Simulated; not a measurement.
Free-standing sheets of VSb2Te4, MnBi2Te4-type layer and CrI3, honeycomb of octahedra layer are relaxed with plane-wave PAW r²SCAN+D4. Aligned at the vacuum level, what band offsets and what type of junction result?

VSb2Te4: VBM -4.23, CBM -3.91 eV; CrI3: VBM -6.11, CBM -4.60 eV. Valence offset 1.89 eV (VSb2Te4 higher), conduction offset 0.70 eV (CrI3 lower): type III (broken gap).

Mismatch of the primitive lattice constants: 4.224 against 6.929 Å, 39.0 %.

Natural alignment of Kohn–Sham levels: no interface dipole, strain or quasiparticle shift.

Spin orders computed, not proven ground states: VSb2Te4, MnBi2Te4-type layer ferromagnetic; CrI3, honeycomb of octahedra layer ferromagnetic. All cells were relaxed under the symmetry of their starts (and spin orders); stability against distortions was not tested throughout. Spin–orbit coupling is left out wherever it is not named. Constructed layers (a layer type filled with these elements): VSb2Te4, MnBi2Te4-type layer.

Potentials: the later of the program's two PAW sets.
